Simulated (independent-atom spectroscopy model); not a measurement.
Line intensities are computed for a thin foil, without absorption or detector efficiency. Only a fixed set of main lines is modelled (Kα, Kβ; from Sc Lℓ, Lη, Lα, Lβ1-4,6,15, Lγ1-3; from Gd Mα and Mβ, which are rough), and Siegbahn partners within 80 eV are merged at their weighted mean. Lines under 0.5 % are left out. Conditions: 200 keV beam, spectrum up to 10 keV.

Problem. Every element of the compound shows at least one peak. Which elements are present, and in what ratio?

| energy (keV) | relative intensity |
| --- | --- |
| 1.482 | 1.7 |
| 1.542 | 0.64 |
| 1.694 | 42.3 |
| 1.752 | 18.1 |
| 1.823 | 2.5 |
| 2.010 | 24.1 |
| 2.136 | 1.1 |
| 2.307 | 100.0 |
| 2.464 | 6.2 |
| 4.993 | 0.52 |
| 5.633 | 12.8 |
| 6.196 | 0.85 |
| 6.206 | 5.7 |
| 6.317 | 1.2 |
| 6.587 | 2.1 |
| 7.183 | 0.97 |
| 7.482 | 0.50 |

In this model the signal per atom, relative to the largest, is 1.00 for the peak at 1.694, 0.854 for the peak at 2.010, 0.887 for the peak at 2.307, 0.908 for the peak at 5.633.

Solution. Rb₃SmP₂S₈. Assignments: 1.482 Rb Lℓ, 1.542 Rb Lη, 1.694 Rb Lα1,2, 1.752 Rb Lβ1, 1.823 Rb Lβ3,4, 2.010 P Kα1,2, 2.136 P Kβ1,3, 2.307 S Kα1,2, 2.464 S Kβ1,3, 4.993 Sm Lℓ, 5.633 Sm Lα1,2, 6.196 Sm Lβ4, 6.206 Sm Lβ1, 6.317 Sm Lβ3, 6.587 Sm Lβ2,15, 7.183 Sm Lγ1, 7.482 Sm Lγ2,3. Intensity over signal per atom gives Rb 42.3/1.00 ≈ 42, P 24.1/0.854 ≈ 28, S 100.0/0.887 ≈ 110, Sm 12.8/0.908 ≈ 14, in the ratio 3 : 2 : 8 : 1.
